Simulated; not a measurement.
TiPbO3:
```yaml
crystal:
  lattice:
    - [3.80770, 0.00000, 0.00000]
    - [0.00000, 3.80770, 0.00000]
    - [0.00000, 0.00000, 4.68585]
  atoms:
    - { symbol: Ti, position: [0.50000, 0.50000, 0.48083] }
    - { symbol: Pb, position: [0.00000, 0.00000, 0.03924] }
    - { symbol: O, position: [0.50000, 0.50000, 0.84693] }
    - { symbol: O, position: [0.50000, 0.00000, 0.36950] }
    - { symbol: O, position: [0.00000, 0.50000, 0.36950] }
```

Relaxed with HSE06.

**Question.** Give the Bader charges and basin volumes of the independent atoms, plane-wave PAW HSE06.

**Answer.** 

```tsv
atom	Bader charge (e)	Bader volume (Å³)
Ti1	+2.35	7.4
Pb2	+1.46	20.2
O3	-1.19	14.4
O4	-1.31	13.0
```

Space group P4mm. Its axis ratio c/a = 1.23 departs by over 6 % from that of the usual cell of this phase: another minimum, or an error of the functional. The cell was relaxed with HSE06 under the symmetry of its start; its stability against distortions is not shown here. The run is not spin-polarised. Spin–orbit coupling is left out wherever it is not named.

Potentials: the later of the program's two PAW sets.
